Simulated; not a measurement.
According to the unnamed program at the PBE level (PAW), LiSn in the monoclinic phase (P2/m; Li on 2n, Li on 1e, Sn on 2m, Sn on 1a) relaxes to a = 5.163 Å, b = 3.228 Å, c = 7.805 Å, β = 105.7°. Li on 2n has 12 nearest neighbours from 2.98 Å (anticuboctahedral); Li on 1e has 12 nearest neighbours from 3.04 Å (cuboctahedral); Sn on 2m has 12 nearest neighbours from 2.98 Å (anticuboctahedral); Sn on 1a has 12 nearest neighbours from 3.02 Å (cuboctahedral). Against the elements it lies at -32 kJ/mol-atom, with no fitted shifts.

Electronic character: metallic (no gap).

The workflow started from a Materials Project entry (that database holds measured and hypothetical structures alike); the Crystallography Open Database files this formula in space group No. 10, but the cells were not matched. Its standing as an ambient phase is unchecked. The cell was relaxed with PBE under the symmetry of its start; whether a distortion lowers the energy is not shown. Axis ratios of metals converge slowly with the k-mesh, so a and c are less sure than the volume. The references are the lowest solids computed at this level, not always the standard phases. Scalar-relativistic: spin–orbit coupling is off unless named, which matters more the heavier the elements.

Potentials: the later of the program's two PAW sets.
